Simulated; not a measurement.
The relaxed structure here is a generated cell of Si2Mo: the first start was made by placing the elements on the sites of a structure type, and the end was not matched to a known phase here, so it may be hypothetical. Known forms of Si2Mo include space group No. 139.

The end point of a relaxation of Si2Mo. Space group P2₁/m (No. 11). Level of theory: PBE (plane waves to 420 eV, PAW, scalar-relativistic).

Space group P2₁/m (No. 11); a = 4.098 Å, b = 3.208 Å, c = 6.558 Å, α = 90.00°, β = 102.19°, γ = 90.00°

```tsv
atom	site	symmetry	x	y	z
Si	2e	m	0.1304	0.2500	0.1374
Si	2e	m	0.2418	0.7500	0.4714
Mo	2e	m	0.3334	0.2500	0.7849
```

```yaml
volume_per_atom: 14.04 Å³
density: 6.00 g/cm³
band_gap: zero (metallic)
Density of states at the Fermi level: about 0.47 states/eV/atom (0.05 eV Fermi–Dirac broadening, 12×14×8 k-mesh)
shortest_distances: Si–Si 2.48 Å; Mo–Si 2.57 Å; Mo–Mo 3.21 Å
k-mesh: 12×14×8
```

Band energies at high-symmetry points (eV from the Fermi level; labels of this space group; no spin-orbit coupling), from −5 eV up to 2.2 eV:

```csv
point,energies
Γ,-4.70 -3.90 -3.48 -2.82 -1.99 -1.77 -1.13 -0.76 -0.51 -0.22 0.15 0.27 0.60
Z,-4.29 -4.29 -2.46 -2.46 -1.77 -1.77 -0.33 -0.33 0.89 0.89 1.90 1.90
D,-4.66 -4.66 -4.06 -4.06 -2.58 -2.58 -2.33 -2.33 -1.37 -1.37 0.92 0.92
B,-4.58 -3.66 -2.83 -1.80 -1.64 -1.22 -1.15 -0.37 -0.29 -0.08 1.50 1.60
A,-4.99 -4.10 -3.07 -2.41 -2.36 -1.73 -1.42 -1.33 -0.73 -0.49 0.11 1.62
E,-4.39 -4.39 -3.38 -3.38 -1.94 -1.94 -0.55 -0.55 2.05 2.05
C2,-3.74 -3.74 -3.23 -3.23 -2.78 -2.78 -0.47 -0.47 0.93 0.93
Y2,-3.19 -2.25 -1.94 -1.49 -1.45 -1.29 -0.88 -0.45 -0.38 2.07
```

No spin polarisation in the result.

The run could not lose the symmetry of its start: the end is stationary, and may be a saddle point rather than a minimum.

It was reached from a disturbed copy of a Cmcm (No. 63) cell (AFLOW prototype A2B_oC12_63_2c_c (C49, as in ZrSi2)), against which it lies -0.04 eV/atom.
